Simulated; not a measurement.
**Ga started on a C site in diamond, 64 atoms, charge −1**

Computed with DFT, r2SCAN, PAW, plane waves.

Input:

```yaml
crystal:
  lattice:
    - [7.107606, 0.000000, 0.000000]
    - [0.000000, 7.107606, 0.000000]
    - [0.000000, 0.000000, 7.107606]
  atoms:
    - { symbol: C, position: [0.999780, 0.999595, 0.999726] }
    - { symbol: C, position: [0.999727, 0.999548, 0.500046] }
    - { symbol: C, position: [0.999743, 0.499905, 0.999687] }
    - { symbol: C, position: [0.999827, 0.499577, 0.499721] }
    - { symbol: C, position: [0.500116, 0.999555, 0.999685] }
    - { symbol: C, position: [0.499781, 0.999650, 0.499709] }
    - { symbol: C, position: [0.499804, 0.499596, 0.999776] }
    - { symbol: C, position: [0.125427, 0.125227, 0.125355] }
    - { symbol: C, position: [0.122068, 0.121887, 0.624231] }
    - { symbol: C, position: [0.122081, 0.624104, 0.122007] }
    - { symbol: C, position: [0.124804, 0.624590, 0.624731] }
    - { symbol: C, position: [0.624290, 0.121895, 0.122001] }
    - { symbol: C, position: [0.624784, 0.124620, 0.624729] }
    - { symbol: C, position: [0.624802, 0.624605, 0.124755] }
    - { symbol: C, position: [0.644352, 0.644179, 0.644234] }
    - { symbol: C, position: [0.249739, 0.249521, 0.000617] }
    - { symbol: C, position: [0.245627, 0.245428, 0.502732] }
    - { symbol: C, position: [0.249715, 0.749748, 0.998939] }
    - { symbol: C, position: [0.245186, 0.754183, 0.496588] }
    - { symbol: C, position: [0.749941, 0.249519, 0.998945] }
    - { symbol: C, position: [0.754384, 0.244965, 0.496577] }
    - { symbol: C, position: [0.749875, 0.749684, 0.000433] }
    - { symbol: C, position: [0.754023, 0.753844, 0.502974] }
    - { symbol: C, position: [0.375362, 0.375147, 0.124919] }
    - { symbol: C, position: [0.355868, 0.355692, 0.644098] }
    - { symbol: C, position: [0.375892, 0.877914, 0.121998] }
    - { symbol: C, position: [0.375209, 0.875056, 0.624697] }
    - { symbol: C, position: [0.878088, 0.375682, 0.122007] }
    - { symbol: C, position: [0.875234, 0.375006, 0.624705] }
    - { symbol: C, position: [0.874688, 0.874528, 0.125240] }
    - { symbol: C, position: [0.877817, 0.877644, 0.624228] }
    - { symbol: C, position: [0.249721, 0.000486, 0.249658] }
    - { symbol: C, position: [0.249707, 0.998819, 0.749864] }
    - { symbol: C, position: [0.245641, 0.502602, 0.245558] }
    - { symbol: C, position: [0.245164, 0.496446, 0.754349] }
    - { symbol: C, position: [0.749920, 0.998826, 0.249627] }
    - { symbol: C, position: [0.749870, 0.000324, 0.749829] }
    - { symbol: C, position: [0.754394, 0.496465, 0.245125] }
    - { symbol: C, position: [0.754003, 0.502840, 0.753935] }
    - { symbol: C, position: [0.375335, 0.124808, 0.375275] }
    - { symbol: C, position: [0.375892, 0.121853, 0.878034] }
    - { symbol: C, position: [0.355915, 0.643886, 0.355830] }
    - { symbol: C, position: [0.375225, 0.624573, 0.875189] }
    - { symbol: C, position: [0.878076, 0.121860, 0.375814] }
    - { symbol: C, position: [0.874700, 0.125120, 0.874647] }
    - { symbol: C, position: [0.875242, 0.624568, 0.375135] }
    - { symbol: C, position: [0.877813, 0.624090, 0.877769] }
    - { symbol: C, position: [0.000669, 0.249523, 0.249658] }
    - { symbol: C, position: [0.998998, 0.249506, 0.749874] }
    - { symbol: C, position: [0.998996, 0.749741, 0.249631] }
    - { symbol: C, position: [0.000500, 0.749688, 0.749825] }
    - { symbol: C, position: [0.502814, 0.245441, 0.245553] }
    - { symbol: C, position: [0.496651, 0.244968, 0.754341] }
    - { symbol: C, position: [0.496663, 0.754194, 0.245115] }
    - { symbol: C, position: [0.503036, 0.753832, 0.753942] }
    - { symbol: C, position: [0.124992, 0.375143, 0.375273] }
    - { symbol: C, position: [0.122056, 0.375672, 0.878047] }
    - { symbol: C, position: [0.122058, 0.877896, 0.375819] }
    - { symbol: C, position: [0.125310, 0.874519, 0.874637] }
    - { symbol: C, position: [0.644115, 0.355695, 0.355836] }
    - { symbol: C, position: [0.624774, 0.375016, 0.875188] }
    - { symbol: C, position: [0.624763, 0.875072, 0.375133] }
    - { symbol: C, position: [0.624290, 0.877639, 0.877761] }
    - { symbol: Ga, position: [0.499973, 0.499719, 0.499996] }
  symmetry: { detect: false }
kpoints:
  mp_grid: { grid: [1, 1, 1], shift: [0.25, 0.25, 0.25] }
hamiltonian:
  xc: r2scan
total_charge: -1
scf:
  occupations: { method: fermi_dirac, width: 0.01 }
output:
  forces: true
  eigenvalues: true
  populations: true
  charged_corrections: { epsilon: 5.7 }
  eigenstates: { kpoints: [[0.25, 0.25, 0.25]], e_range: [-6.0, 6.0], localisation: true }
```

Started with:

```sh
dft run in.yaml --threads 2 --pin off --max-ram 19000MiB --runs-dir r --events-out ev --progress --plain --backend cuda --devices 0, --max-vram 18GiB
```

The program printed, less machine lines and repeats, with […] for rows cut from tables:

```
Pseudopotentials: kind: paw
Functional definition: r2SCAN
  parameter k0 = 0.174
  parameter k1 = 0.065
  parameter a1 = 4.9479
  exchange = r2scan_x(k0 = k0, k1 = k1, a1 = a1)
  correlation = r2scan_c
Crystal: 64 atoms, lattice volume = 359.062 Å³
Basis set: ecut = 500 eV, 9045 PW (Γ), exchange–correlation on 216×216×216 points (64 copies of the dense FFT grid, shifted against one another)
Bands: 197, of which v1, the nominal top of the filled ones, is band 133 counted from 1 (132 counted from 0)
Symmetry: 1 space group operations
k-points: 1
Non-local potential: C, projectors of the file, l = 0: 2, l = 1: 2, l = 2: 1
Non-local potential: Ga, projectors of the file, l = 0: 2, l = 1: 2, l = 2: 3, l = 3: 1
PAW form: soft (Blöchl's): semilocal exchange-correlation on the pseudo side does not see the compensation charge
PAW frozen core: C, regenerated for the run's functional (the file was generated under x = pbe(κ = 0.804, μ = 0.2195149727645171), c = pbe(β = 0.06672455060314922))
PAW frozen core: Ga, regenerated for the run's functional (the file was generated under x = pbe(κ = 0.804, μ = 0.2195149727645171), c = pbe(β = 0.06672455060314922))
PAW one-centre angular grid: C, 302 points (default); XC on 239 of its mesh's 2573 points in the sphere
PAW one-centre angular grid: Ga, 590 points (default); XC on 160 Gauss nodes
Initial density: superposition of atomic densities (neutral atoms scaled as one to the charged cell's electrons: chi_scale 0, normalization atom), corrected by the library's trained network
Initial wavefunctions: pseudopotential atomic-orbital guess
Functional: x = r2scan, c = r2scan; τ floored in thin density (d = 2e-4 eV/Å³)
SCF iter   1: F=—  HF=-19613.268348 eV  |F-HF|=—  |Δ(HF+E_count)|=         —  Δρ=1.26e-2  dr2=7.53e-1  dr2_τ=1.34e1  ethr=1.77e-3  ⟨swp⟩=6.0  Hψ=857  notcnv=0  defer=18
preconditioner: auto → Resta (q_TF=auto, 2.595 Å⁻¹)  ε∞=4.1  [insulator: Δε(μ)=5.018 eV  Ē_g=18.267 eV  σ=0.010 eV  W_gap=1.00  n_scr=92 (ndim 8)  ℏωp=32.0 eV  f_vac=0.000  D(μ)=0.00/eV (n_scr^D=0)  ε∞_Penn≈4.1]
SCF iter   2: F=—  HF=-19615.063098 eV  |F-HF|=—  |Δ(HF+E_count)|=    1.79e0  Δρ=7.79e-3  dr2=1.46e-1  dr2_τ=5.10e-3  ethr=2.83e-4  ⟨swp⟩=3.0  Hψ=361  notcnv=0  defer=58
SCF iter   3: F=—  HF=-19615.043575 eV  |F-HF|=—  |Δ(HF+E_count)|=   1.95e-2  Δρ=2.06e-3  dr2=9.08e-3  dr2_τ=6.12e-4  ethr=5.50e-5  ⟨swp⟩=3.0  Hψ=260  notcnv=0  defer=58
SCF iter   4: F=—  HF=-19615.039793 eV  |F-HF|=—  |Δ(HF+E_count)|=   3.78e-3  Δρ=7.71e-4  dr2=9.97e-4  dr2_τ=1.02e-4  ethr=3.42e-6  ⟨swp⟩=3.0  Hψ=365  notcnv=0  defer=58
SCF iter   5: F=—  HF=-19615.040777 eV  |F-HF|=—  |Δ(HF+E_count)|=   9.84e-4  Δρ=2.57e-4  dr2=1.25e-4  dr2_τ=6.93e-6  ethr=3.75e-7  ⟨swp⟩=2.0  Hψ=255  notcnv=0  defer=58
SCF iter   6: F=—  HF=-19615.040813 eV  |F-HF|=—  |Δ(HF+E_count)|=   3.60e-5  Δρ=5.71e-5  dr2=7.07e-6  dr2_τ=6.63e-7  ethr=4.71e-8  ⟨swp⟩=2.0  Hψ=253  notcnv=0  defer=58
SCF iter   7: F=—  HF=-19615.041015 eV  |F-HF|=—  |Δ(HF+E_count)|=   2.02e-4  Δρ=1.15e-5  dr2=2.92e-7  dr2_τ=4.99e-8  ethr=2.66e-9  ⟨swp⟩=2.0  Hψ=330  notcnv=0  defer=58
SCF iter   8: F=-19615.041015 eV  HF=-19615.041015 eV  |F-HF|=4.30e-9  |Δ(HF+E_count)|=   7.74e-8  Δρ=2.35e-6  dr2=1.51e-8  dr2_τ=4.41e-9  ethr=3.76e-11  ⟨swp⟩=13.0  Hψ=1148  notcnv=0
SCF 1 converged in 8 iterations: F = -19615.041015 eV  dr2 = 1.51e-8
  greatest PAW one-centre occupation: 0.994 electrons in one spin orbital (limit 2), on the Ga atom at site 63 (counted from 0), in its partial waves of l = 2
NSCF: frozen V_eff on 1 k-points
SCF converged after 8 iterations
Free energy (F): -19615.041015 eV
Harris-Foulkes:  -19615.041015 eV  (|F-HF|=4.30e-9)
Internal energy: -19615.041015 eV  (E = F + TS)
E sigma→0 (E₀):  -19615.041015 eV
Fermi energy:    16.571437 eV
--- Per-component energies (eV) ---
  E_band       = 1104.736418
  E_kinetic    = 6018.029720
  E_local      = -5659.182175  (includes V_loc(G=0)·N_el)
  E_nonlocal   = 2095.112126
  E_hartree    = 1770.674781
  E_xc         = -3117.154401
  E_vxc        = -4282.521300  (∫ρ·V_xc dr)
  E_paw        = -8348.934979  (= ΣΔE_a)
  E_vpaw       = -834.025412  (= ΣTr[D̂ρ^β])
  E_aug_tail   = 0.000233  (compensation charges beyond the density's cutoff)
  E_vtau       = 225.973270  (kinetic-family band-sum trace: ∫τ·v_τ [+ j·A + Jᵃ·Aᵃ] dr)
  E_ewald      = -12371.372503
  E_core_change = -2.213815  (= ΣΔE_core)
  E_smearing   = -0.000000  (= −TS)
  E_closure    = 0.000000  (closes the sum)
  E_deformation_potential = -22.301226  (in the stress; not in F)
  Σ components = -19615.041015   (vs F -19615.041015, Δ=0.00e0)
--- Forces (eV/Å), atoms counted from 1 ---
  atom   1  C      0.00713825     0.00600586     0.00361069
  atom   2  C      0.01183315     0.00783163     0.00321406
  atom   3  C      0.00650013     0.00483708     0.00809672
  atom   4  C      0.00859859     0.00768472     0.00413501
  atom   5  C      0.00248272     0.00590376     0.00645326
  atom   6  C      0.00406132     0.00613344     0.00698497
  atom   7  C      0.00260741     0.00440984     0.00635090
  atom   8  C      0.00596719     0.00755560     0.00940377
  atom   9  C     -0.00013731    -0.00211996    -0.07089259
  atom  10  C     -0.00079663    -0.06960866    -0.00017527
  atom  11  C     -0.03615175    -0.00777114    -0.00684057
  atom  12  C     -0.06695585    -0.00143503     0.00099869
  atom  13  C     -0.00772057    -0.03778902    -0.00847777
  atom  14  C     -0.00898786    -0.00883790    -0.03772373
  atom  15  C     -0.19075120    -0.19322187    -0.17514076
  atom  16  C     -0.00543460    -0.00257777     0.02024624
  atom  17  C     -0.00717745    -0.00215833     0.10388569
  atom  18  C     -0.00431966     0.01171100    -0.00713431
  atom  19  C      0.00254681     0.00719976    -0.08809601
  atom  20  C      0.01032666    -0.00383157    -0.00825652
  atom  21  C      0.00782884     0.00750282    -0.08295041
  atom  22  C      0.01256778     0.01362768     0.01996858
  atom  23  C      0.00960945     0.00938170     0.09606012
  atom  24  C     -0.00634564    -0.00264388    -0.03123856
  atom  25  C      0.17251352     0.16582036    -0.18224781
  atom  26  C      0.05133781    -0.01215052    -0.00185398
  atom  27  C     -0.00489013     0.02376422    -0.00960961
  atom  28  C     -0.00539607     0.05561913    -0.00433080
  atom  29  C      0.02649028    -0.00388362    -0.01091885
  atom  30  C     -0.01048090    -0.01862249     0.00901620
  atom  31  C     -0.00415561    -0.00754419    -0.06473958
  atom  32  C     -0.00268664     0.02021894    -0.00191380
  atom  33  C     -0.00520215    -0.00967936     0.01259372
  atom  34  C     -0.00705853     0.10066851    -0.00501272
  atom  35  C      0.00415693    -0.08361304     0.00742355
  atom  36  C      0.01306889    -0.00933317    -0.00252465
  atom  37  C      0.01334732     0.01565137     0.00878280
  atom  38  C      0.00499699    -0.08807882     0.00355582
  atom  39  C      0.01327076     0.10631709     0.01223854
  atom  40  C     -0.00108145    -0.03422054    -0.00422900
  atom  41  C      0.05121003    -0.00231111    -0.00736282
  atom  42  C      0.17478441    -0.17625697     0.17833589
  atom  43  C     -0.00713960    -0.00822891     0.02262924
  atom  44  C     -0.00300509    -0.00402856     0.05252506
  atom  45  C     -0.01294992     0.00879417    -0.01460173
  atom  46  C      0.02610624    -0.00629949    -0.00059283
  atom  47  C     -0.00311306    -0.06703102    -0.00916916
  atom  48  C      0.02276158    -0.00256317    -0.00216729
  atom  49  C     -0.00688969    -0.00277662     0.01208816
  atom  50  C     -0.00532752     0.01234066    -0.00220183
  atom  51  C      0.01770677     0.01154979     0.00979431
  atom  52  C      0.09678857    -0.00505541    -0.00255084
  atom  53  C     -0.08754552     0.00711295     0.00761342
  atom  54  C     -0.08846503     0.00675643     0.00546523
  atom  55  C      0.10455986     0.01008595     0.00992275
  atom  56  C     -0.03321289    -0.00346992    -0.00288131
  atom  57  C     -0.00419729     0.05603449    -0.00868131
  atom  58  C     -0.00390166    -0.00838554     0.05284712
  atom  59  C      0.00893108    -0.01602665    -0.01309795
  atom  60  C     -0.18009646     0.17471593     0.17234882
  atom  61  C     -0.01045520    -0.00339479     0.02202570
  atom  62  C     -0.00829066     0.02105828    -0.00223701
  atom  63  C     -0.06783696    -0.00809121    -0.00607314
  atom  64  Ga     0.00405074     0.01670757    -0.01270794
  max |Σ_I F_I| component: 3.95e-5 eV/Å
--- Charged-cell corrections in eV (Makov–Payne, q = -1.000 e, ε = 5.700) ---
  F (periodic)     = -19615.041015  (uncorrected; the corrections below are reported, never added to it)
  E_corr1          = +0.504230  (monopole, q²α_M/2εL)
  F Makov-Payne    = -19614.536785  (F + E_corr1; no measured alignment; for a localised charge, not one spread in a band: unchecked)
--- Band table (eV) ---
  k-point 0: bands = ["-8.6741", "-7.5370", "-7.5367", "-7.3013", "-6.3488", "-6.3486", "-6.0667", "-5.1878", "-5.1875", "-5.1353", "-4.8727", "-4.1316", "-4.1314", "-4.0981", "-3.9184", "-3.9183", "-3.6997", "-3.1399", "-3.1397", "-2.8949", "-2.1649", "-2.1647", "-1.9671", "-1.7504", "-1.7502", "-1.5419", "-1.1658", "-1.1654", "-1.0454", "-1.0185", "-1.0183", "-0.2457", "0.0594", "0.0597", "0.210 …
--- Löwdin populations: 64 sites ---
  site symbol       q [e]
     0      C      3.9968
     1      C      4.0005
     2      C      4.0005
     3      C      3.9910
     4      C      4.0004
     5      C      3.9910
     6      C      3.9910
     7      C      3.9918
     8      C      3.9924
     9      C      3.9924
    10      C      3.9987
    11      C      3.9924
    12      C      3.9987
    13      C      3.9987
    14      C      4.2797
    15      C      3.9957
    16      C      3.9818
    17      C      3.9952
    18      C      3.9795
    19      C      3.9952
    20      C      3.9795
    21      C      3.9947
    22      C      3.9801
    23      C      3.9979
    24      C      4.2925
    25      C      3.9904
    26      C      3.9991
    27      C      3.9903
    28      C      3.9991
    29      C      3.9924
    30      C      3.9925
    31      C      3.9957
    32      C      3.9952
    33      C      3.9818
    34      C      3.9794
    35      C      3.9952
    36      C      3.9947
    37      C      3.9795
    38      C      3.9802
    39      C      3.9980
    40      C      3.9903
    41      C      4.2924
    42      C      3.9991
    43      C      3.9903
    44      C      3.9924
    45      C      3.9990
    46      C      3.9925
    47      C      3.9957
    48      C      3.9952
    49      C      3.9952
    50      C      3.9947
    51      C      3.9818
    52      C      3.9795
    53      C      3.9795
    54      C      3.9801
    55      C      3.9980
    56      C      3.9903
    57      C      3.9904
    58      C      3.9924
    59      C      4.2925
    60      C      3.9991
    61      C      3.9990
    62      C      3.9925
    63     Ga     12.3280
  spilling = 0.003717 (of n_electrons = 266.000000)
```

Total energies depend on the potentials used, so only differences within one code and one set of settings carry meaning.

The atoms are those of an earlier PBEsol relaxation. One k point and one spin start were run, so the state needn't be the lowest, and an added charge can sit in a band of the host.

Time: 5.6 s of wall time on one NVIDIA H100 with 2 processor threads, on a host shared with other runs; peak host memory 1.6 GiB.
